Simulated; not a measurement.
Input file for the program:

Input:
```yaml
crystal:
  lattice:
    - [3.1252596197, 0.0, 0.0]
    - [-1.5626298099, 2.7065542241, 0.0]
    - [0.0, 0.0, 35.0]
  periodic: [true, true, false]
  atoms:
    - { symbol: H, position: [0.0, 0.0, 0.4368403144] }
    - { symbol: Ti, position: [0.3333333333, 0.6666666667, 0.4651910916] }
    - { symbol: N, position: [0.6666666667, 0.3333333333, 0.4969993644] }
    - { symbol: Ti, position: [0.0, 0.0, 0.5277463487] }
    - { symbol: F, position: [0.3333333333, 0.6666666667, 0.5631596856] }
kpoints:
  mp_grid: { grid: [24, 24, 1] }
hamiltonian:
  xc: r2scan
  dispersion: d4
  pseudopotentials: { kind: paw }
scf:
  occupations: { method: gaussian, width: 0.05 }
relax:
  f_tol: 0.005
  max_steps: 150
output:
  eigenvalues: true
  stress: true
  write_potential: true
  volumetric_format: []
```

Output (shortened):

```
WARN output.stress: scf.convergence.dr2_threshold = 2.5e-8 eV (the default of a walk held to its f_tol) is looser than the 5e-10 eV advised for a printed …
Pseudopotential: H, paw, valence charge 1
Pseudopotential: Ti, paw, valence charge 12
Pseudopotential: N, paw, valence charge 5
Pseudopotential: F, paw, valence charge 7
Functional definition: r2SCAN
Crystal: 5 atoms, lattice volume = 296.054 Å³
Basis set: ecut = 500 eV, 7495 PW (Γ), exchange–correlation on 96×96×1024 points (64 copies of the dense FFT grid, shifted against one another)
Bands: 24, of which v1, the nominal top of the filled ones, is band 19 counted from 1 (18 counted from 0)
Symmetry: 6 space group operations
Space group: P3m1 (ITA 156), of the structure as read, at distance tolerance 6.7e-5 Å
k-points: 61 of 576 (time reversal used)
SCF iter   1: F=—  HF=-6225.508547 eV  |F-HF|=—  |Δ(HF+E_count)|=         —  Δρ=8.27e-3  dr2=2.08e-1  dr2_τ=1.82e-1  ethr=1.77e-3  ⟨swp⟩=11.6  Hψ=9923  notcnv=0
preconditioner: auto → LDOS
SCF iter   2: F=—  HF=-6225.616185 eV  |F-HF|=—  |Δ(HF+E_count)|=   1.08e-1  Δρ=5.50e-3  dr2=7.73e-2  dr2_τ=1.28e-2  ethr=5.63e-4  ⟨swp⟩=4.3  Hψ=4344  notcnv=0  defer=58
SCF iter   3: F=—  HF=-6225.603451 eV  |F-HF|=—  |Δ(HF+E_count)|=   1.27e-2  Δρ=1.22e-3  dr2=4.67e-3  dr2_τ=3.80e-4  ethr=2.09e-4  ⟨swp⟩=2.9  Hψ=2968  notcnv=0  defer=58
SCF iter   4: F=—  HF=-6225.603509 eV  |F-HF|=—  |Δ(HF+E_count)|=   5.85e-5  Δρ=4.15e-4  dr2=3.13e-4  dr2_τ=9.59e-5  ethr=1.26e-5  ⟨swp⟩=2.9  Hψ=3008  notcnv=0  defer=57
SCF iter   5: F=—  HF=-6225.603453 eV  |F-HF|=—  |Δ(HF+E_count)|=   5.62e-5  Δρ=8.32e-5  dr2=1.51e-5  dr2_τ=1.06e-6  ethr=8.46e-7  ⟨swp⟩=3.4  Hψ=3231  notcnv=0  defer=57
SCF iter   6: F=—  HF=-6225.603462 eV  |F-HF|=—  |Δ(HF+E_count)|=   9.20e-6  Δρ=4.16e-5  dr2=1.16e-5  dr2_τ=4.18e-7  ethr=4.07e-8  ⟨swp⟩=3.4  Hψ=3184  notcnv=0  defer=57
SCF iter   7: F=-6225.603463 eV  HF=-6225.603463 eV  |F-HF|=1.91e-8  |Δ(HF+E_count)|=   7.79e-7  Δρ=1.34e-5  dr2=4.82e-7  dr2_τ=4.21e-8  ethr=1.69e-9  ⟨swp⟩=23.9  Hψ=17794  notcnv=0
SCF 1 converged in 7 iterations: F = -6225.603463 eV  dr2 = 4.82e-7
relax step   1: F+E_penalty+E_count = -6225.60346293 eV  Δ(F+E_penalty+E_count) = +0.000e0 eV  max|allowed force component| = 8.908e-1 eV/Å  Δτ_max = 0.0000 Å  (7 SCF iters, dr2 threshold 6.25e-7 eV, accepted)
Crystal: 5 atoms, lattice volume = 296.054 Å³
iter 1 solved again at ethr=3.89e-4 eV; its pass at ethr=3.10e-3 eV (dr2=1.44e-1 eV) is discarded
SCF iter   1: F=—  HF=-6225.342999 eV  |F-HF|=—  |Δ(HF+E_count)|=         —  Δρ=6.77e-3  dr2=1.45e-1  dr2_τ=1.34e0  ethr=3.89e-4  ⟨swp⟩=2.8  Hψ=6821  notcnv=0  defer=67
preconditioner: auto → LDOS
SCF iter   2: F=—  HF=-6225.670260 eV  |F-HF|=—  |Δ(HF+E_count)|=   3.27e-1  Δρ=4.02e-3  dr2=5.97e-2  dr2_τ=3.76e-3  ethr=3.89e-4  ⟨swp⟩=4.5  Hψ=3968  notcnv=0  defer=67
SCF iter   3: F=—  HF=-6225.658038 eV  |F-HF|=—  |Δ(HF+E_count)|=   1.22e-2  Δρ=1.29e-3  dr2=5.05e-3  dr2_τ=3.98e-4  ethr=1.61e-4  ⟨swp⟩=2.6  Hψ=3029  notcnv=0  defer=68
SCF iter   4: F=—  HF=-6225.657449 eV  |F-HF|=—  |Δ(HF+E_count)|=   5.89e-4  Δρ=2.31e-4  dr2=7.96e-5  dr2_τ=1.93e-5  ethr=1.37e-5  ⟨swp⟩=3.1  Hψ=2869  notcnv=0  defer=68
SCF iter   5: F=-6225.657541 eV  HF=-6225.657547 eV  |F-HF|=6.65e-6  |Δ(HF+E_count)|=   9.82e-5  Δρ=8.16e-5  dr2=1.74e-5  dr2_τ=2.91e-6  ethr=1.34e-7  ⟨swp⟩=31.1  Hψ=24494  notcnv=0
SCF 2 converged in 5 iterations: F = -6225.657541 eV  dr2 = 1.74e-5
relax step   2: F+E_penalty+E_count = -6225.65754081 eV  Δ(F+E_penalty+E_count) = -5.408e-2 eV  max|allowed force component| = 3.286e-1 eV/Å  Δτ_max = 0.1575 Å  (5 SCF iters, dr2 threshold 4.96e-5 eV, accepted)
Crystal: 5 atoms, lattice volume = 296.054 Å³
SCF iter   1: F=—  HF=-6225.665833 eV  |F-HF|=—  |Δ(HF+E_count)|=         —  Δρ=2.60e-3  dr2=4.45e-2  dr2_τ=9.35e-2  ethr=6.17e-4  ⟨swp⟩=2.8  Hψ=3442  notcnv=0  defer=67
preconditioner: auto → LDOS
SCF iter   2: F=—  HF=-6225.673351 eV  |F-HF|=—  |Δ(HF+E_count)|=   7.52e-3  Δρ=5.71e-4  dr2=2.57e-3  dr2_τ=3.33e-4  ethr=1.20e-4  ⟨swp⟩=3.2  Hψ=3497  notcnv=0  defer=67
SCF iter   3: F=—  HF=-6225.673545 eV  |F-HF|=—  |Δ(HF+E_count)|=   1.95e-4  Δρ=2.30e-4  dr2=3.84e-4  dr2_τ=9.06e-6  ethr=6.95e-6  ⟨swp⟩=3.4  Hψ=2932  notcnv=0  defer=67
SCF iter   4: F=—  HF=-6225.673540 eV  |F-HF|=—  |Δ(HF+E_count)|=   5.08e-6  Δρ=6.72e-5  dr2=1.67e-5  dr2_τ=9.10e-7  ethr=1.04e-6  ⟨swp⟩=2.6  Hψ=2562  notcnv=0  defer=67
SCF iter   5: F=-6225.673537 eV  HF=-6225.673540 eV  |F-HF|=3.45e-6  |Δ(HF+E_count)|=   5.27e-8  Δρ=3.28e-5  dr2=4.30e-6  dr2_τ=1.73e-7  ethr=1.82e-8  ⟨swp⟩=27.7  Hψ=20495  notcnv=0
SCF 3 converged in 5 iterations: F = -6225.673537 eV  dr2 = 4.30e-6
relax step   3: F+E_penalty+E_count = -6225.67353658 eV  Δ(F+E_penalty+E_count) = -1.600e-2 eV  max|allowed force component| = 1.988e-2 eV/Å  Δτ_max = 0.0749 Å  (5 SCF iters, dr2 threshold 6.75e-6 eV, accepted)
Crystal: 5 atoms, lattice volume = 296.054 Å³
SCF iter   1: F=—  HF=-6225.673535 eV  |F-HF|=—  |Δ(HF+E_count)|=         —  Δρ=7.07e-5  dr2=2.90e-5  dr2_τ=7.55e-5  ethr=5.33e-7  ⟨swp⟩=2.0  Hψ=2891  notcnv=0
preconditioner: auto → LDOS
SCF iter   2: F=—  HF=-6225.673555 eV  |F-HF|=—  |Δ(HF+E_count)|=   1.97e-5  Δρ=4.33e-5  dr2=5.63e-6  dr2_τ=3.96e-7  ethr=7.83e-8  ⟨swp⟩=3.0  Hψ=3007  notcnv=0
SCF iter   3: F=—  HF=-6225.673557 eV  |F-HF|=—  |Δ(HF+E_count)|=   2.04e-6  Δρ=1.59e-5  dr2=9.62e-7  dr2_τ=4.26e-8  ethr=1.52e-8  ⟨swp⟩=3.1  Hψ=2848  notcnv=0
SCF iter   4: F=—  HF=-6225.673557 eV  |F-HF|=—  |Δ(HF+E_count)|=   1.27e-8  Δρ=4.06e-6  dr2=7.15e-8  dr2_τ=1.71e-9  ethr=2.60e-9  ⟨swp⟩=2.9  Hψ=2330  notcnv=0
SCF iter   5: F=-6225.673557 eV  HF=-6225.673557 eV  |F-HF|=1.39e-9  |Δ(HF+E_count)|=   2.35e-8  Δρ=1.03e-6  dr2=3.38e-9  dr2_τ=3.50e-10  ethr=6.76e-11  ⟨swp⟩=17.9  Hψ=14426  notcnv=0
SCF 4 converged in 5 iterations: F = -6225.673557 eV  dr2 = 3.38e-9
relax step   4: F+E_penalty+E_count = -6225.67355715 eV  Δ(F+E_penalty+E_count) = -2.057e-5 eV  max|allowed force component| = 1.305e-2 eV/Å  Δτ_max = 0.0014 Å  (5 SCF iters, accepted)
Crystal: 5 atoms, lattice volume = 296.054 Å³
SCF iter   1: F=—  HF=-6225.673552 eV  |F-HF|=—  |Δ(HF+E_count)|=         —  Δρ=3.89e-5  dr2=7.17e-6  dr2_τ=2.76e-5  ethr=2.07e-7  ⟨swp⟩=2.0  Hψ=3021  notcnv=0
preconditioner: auto → LDOS
SCF iter   2: F=—  HF=-6225.673563 eV  |F-HF|=—  |Δ(HF+E_count)|=   1.11e-5  Δρ=2.54e-5  dr2=9.23e-6  dr2_τ=1.65e-7  ethr=1.94e-8  ⟨swp⟩=3.8  Hψ=3972  notcnv=0
SCF iter   3: F=—  HF=-6225.673562 eV  |F-HF|=—  |Δ(HF+E_count)|=   4.72e-7  Δρ=5.69e-6  dr2=2.91e-7  dr2_τ=4.01e-9  ethr=1.94e-8  ⟨swp⟩=1.4  Hψ=1453  notcnv=0
SCF iter   4: F=—  HF=-6225.673563 eV  |F-HF|=—  |Δ(HF+E_count)|=   9.78e-8  Δρ=2.94e-6  dr2=2.83e-8  dr2_τ=1.28e-9  ethr=7.87e-10  ⟨swp⟩=3.1  Hψ=2536  notcnv=0
SCF iter   5: F=-6225.673563 eV  HF=-6225.673563 eV  |F-HF|=4.51e-9  |Δ(HF+E_count)|=   2.59e-9  Δρ=8.32e-7  dr2=8.70e-9  dr2_τ=1.68e-10  ethr=6.76e-11  ⟨swp⟩=16.8  Hψ=13512  notcnv=0
SCF 5 converged in 5 iterations: F = -6225.673563 eV  dr2 = 8.70e-9
relax step   5: F+E_penalty+E_count = -6225.67356255 eV  Δ(F+E_penalty+E_count) = -5.398e-6 eV  max|allowed force component| = 3.564e-3 eV/Å  Δτ_max = 0.0008 Å  (5 SCF iters, accepted)
Crystal: 5 atoms, lattice volume = 296.054 Å³
iter 1 solved again at ethr=2.26e-11 eV; its pass at ethr=3.10e-3 eV (dr2=8.35e-9 eV) is discarded
SCF iter   1: F=—  HF=-6225.673563 eV  |F-HF|=—  |Δ(HF+E_count)|=         —  Δρ=8.31e-7  dr2=8.69e-9  dr2_τ=1.68e-10  ethr=2.26e-11  ⟨swp⟩=1.0  Hψ=9925  notcnv=0
preconditioner: auto → LDOS
SCF iter   2: F=-6225.673563 eV  HF=-6225.673563 eV  |F-HF|=3.45e-10  |Δ(HF+E_count)|=  5.14e-10  Δρ=7.49e-7  dr2=3.73e-9  dr2_τ=1.52e-10  ethr=2.26e-11  ⟨swp⟩=13.8  Hψ=12451  notcnv=0
SCF 6 converged in 2 iterations: F = -6225.673563 eV  dr2 = 3.73e-9
WARN: The output density's exchange-correlation potential varies sharply where the density is thin …
the relaxation is at rest under the 6 symmetry operations that the run kept from its start: a minimum is not shown …
SCF converged after 2 iterations
Stability not checked: this state was not tested for a lower state beside it, because too few of the mixer's solves of this state at the end of the SCF gave a …
Free energy (F): -6225.673563 eV
Harris-Foulkes:  -6225.673563 eV  (|F-HF|=3.45e-10)
Internal energy: -6225.671456 eV  (E = F + TS)
E sigma→0 (E₀):  -6225.672510 eV
Entropy (-TS):   -0.002106 eV (-0.421 meV/atom)
Fermi energy:    -4.130637 eV
--- Per-component energies (eV) ---
  E_band       = -999.045943
  E_kinetic    = 900.997795
  E_local      = -107739.211123  (includes V_loc(G=0)·N_el)
  E_nonlocal   = 133.185451
  E_hartree    = 53302.456976
  E_xc         = -335.813651
  E_vxc        = -481.952414  (∫ρ·V_xc dr)
  E_paw        = -2445.664388  (= ΣΔE_a)
  E_vpaw       = -449.474579  (= ΣTr[D̂ρ^β])
  E_aug_tail   = 0.000827  (compensation charges beyond the density's cutoff)
  E_vtau       = 32.493884  (kinetic-family band-sum trace: ∫τ·v_τ [+ j·A + Jᵃ·Aᵃ] dr)
  E_ewald      = 49959.193626
  E_disp       = -0.249099  (pairwise vdW)
  E_core_change = -0.567870  (= ΣΔE_core)
  E_smearing   = -0.002106  (= −TS)
  E_closure    = 0.000000  (closes the sum)
  Σ components = -6225.673563   (vs F -6225.673563, Δ=0.00e0)
  [band-id]    e_kinetic+e_local+e_nonlocal+2·e_hartree+e_vxc+e_vpaw+e_augmentation_tail+e_vtau = -999.046208   (vs E_band -999.045943, Δ=-2.65e-4)
--- Forces (eV/Å), atoms counted from 1 ---
  atom   1  H      0.00000000     0.00000000    -0.00000194
  atom   2  Ti     0.00000000     0.00000000    -0.00114893
  atom   3  N      0.00000000     0.00000000     0.00308675
  atom   4  Ti     0.00000000     0.00000000    -0.00363726
  atom   5  F      0.00000000     0.00000000     0.00168444
  max |Σ_I F_I| component: 1.69e-5 eV/Å
--- 2D stress c σ (N/m, compression-positive) ---
       -7.450481       0.000000       0.000000
        0.000000      -7.450481       0.000000
        0.000000       0.000000       0.000000
  P = ½ c Tr σ = -7.4505 N/m
--- Band table (eV; the first three rows and the last of 61) ---
  k-point 0: bands = ["-64.4858", "-64.0077", "-39.9771", "-39.5438", "-39.5438", "-39.2607", "-39.0462", "-39.0462", "-31.2157", "-21.3223", "-12.5714", "-11.6021", "-11.6021", "-10.9253", "-9.4511", "-9.4511", "-8.3235", "-4.6840", "-4.6840", "-3.7072", …
  k-point 1: bands = ["-64.4850", "-64.0072", "-39.9748", "-39.5528", "-39.5454", "-39.2588", "-39.0513", "-39.0472", "-31.2127", "-21.3121", "-12.5460", "-11.6406", "-11.5991", "-10.9051", "-9.4872", "-9.4568", "-8.3067", "-4.7285", "-4.6611", "-3.7118", …
  k-point 2: bands = ["-64.4825", "-64.0056", "-39.9681", "-39.5784", "-39.5500", "-39.2543", "-39.0659", "-39.0500", "-31.2038", "-21.2824", "-12.4727", "-11.7312", "-11.5908", "-10.8769", "-9.5682", "-9.4728", "-8.2715", "-4.8508", "-4.5930", "-3.7224", …
  k-point 60: bands = ["-64.4309", "-63.9713", "-39.8715", "-39.8397", "-39.8101", "-39.2563", "-39.2445", "-39.1972", "-31.0423", "-20.6843", "-12.2881", "-11.9928", "-11.6308", "-10.4057", "-10.2476", "-9.3730", "-8.8765", "-4.7523", "-3.8774", "-3.8292", …
--- Relaxed structure (5 steps of the walk, 5 accepted, 0 SCFs on fresh bases) ---
  F+E_penalty+E_count = -6225.67356255 eV   max|allowed force component| = 3.564e-3 eV/Å
  cell:  # Å, volume = 296.0540 Å³
    - [3.1252596197104534, 2.886743540144073e-11, 0.0]
    - [-1.562629809880227, 2.706554224076513, 0.0]
    - [0.0, 0.0, 35.0]
  atoms:
    - { symbol: H, position: [-1.480297366145334e-17, -2.368475786024627e-17, 0.4391628543473995] }
    - { symbol: Ti, position: [0.33333333333333337, 0.6666666666666666, 0.4667267764239813] }
    - { symbol: N, position: [0.6666666666666669, 0.33333333333333326, 0.49707790807058966] }
    - { symbol: Ti, position: [-1.4802973661453345e-17, -2.3684757860274917e-17, 0.5263274593109153] }
    - { symbol: F, position: [0.33333333333333337, 0.6666666666666666, 0.5606418065471142] }
```

Cost: very roughly 9 core-minutes on shared cores.

This run is a variant of the relaxed cell: strain +4 % along x, +4 % along y, atoms relaxed.

The layer was typed in or built on a layer type; whether it exists free-standing was not checked. The run is not spin-polarised: magnetic states, which the partly filled Ti d bands may favour, were not tried. The strained cell keeps its size and symmetry.

Potentials: the later of the program's two PAW sets.

The program is a plane-wave DFT code.
